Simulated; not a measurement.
Relaxed-ion elastic tensor of SiB$_{2}$Mo$_{5}$ in space group I4/mcm (No. 140; Si on 4a, B on 8h, Mo on 4c, Mo on 16l) in GPa (Voigt order), DFT-PBEsol with PAW potentials; density 8.87 g/cm³, 12.39 Å³ per atom.

```csv
,1,2,3,4,5,6
1,497,175,209,0.0,0.0,0.0
2,175,497,209,0.0,0.0,0.0
3,209,209,420,0.0,0.0,0.0
4,0.0,0.0,0.0,174,0.0,0.0
5,0.0,0.0,0.0,0.0,174,0.0
6,0.0,0.0,0.0,0.0,0.0,146
```

Question: Is the crystal mechanically stable?

Answer: Yes: the smallest eigenvalue of C is 146 GPa.

Question: Work out the Voigt, Reuss and Hill averages.

Answer: K_V = 289, K_R = 288, K_H = 288; G_V = 154, G_R = 150, G_H = 152 GPa.

Question: Give Young's modulus, Poisson's ratio, Pugh's ratio and the universal anisotropy index.

Answer: E = 9KG/(3K + G) = 387 GPa; ν = 0.28; K/G = 1.90 (ductile by the Pugh limit of 1.75); A_U = 5G_V/G_R + K_V/K_R − 6 = 0.14.

Question: Estimate the sound speeds and the Debye temperature.

Answer: v_l = √((K + 4G/3)/ρ) = 7440 m/s, v_t = √(G/ρ) = 4130 m/s, mean 4600 m/s; Θ = (h/k)(3n/4πV)^(1/3) v_m = 592 K.

Question: How much does each axis shrink under pressure?

Answer: Linear compressibilities β_i = Σ_j S_ij (j = 1 to 3): x 1.1, y 1.1, z 1.3 per TPa.

The workflow started from a Materials Project entry (that database holds measured and hypothetical structures alike); the Crystallography Open Database files this formula in space group No. 140, but the cells were not matched. Its standing as an ambient phase is unchecked. The cell was relaxed with PBEsol under the symmetry of its start; whether a distortion lowers the energy is not shown. No spin polarisation was allowed. As this level gives no gap, shear constants depend on the k-mesh and smearing (Fermi–Dirac, 0.1 eV here).

Potentials: the later of the program's two PAW sets.
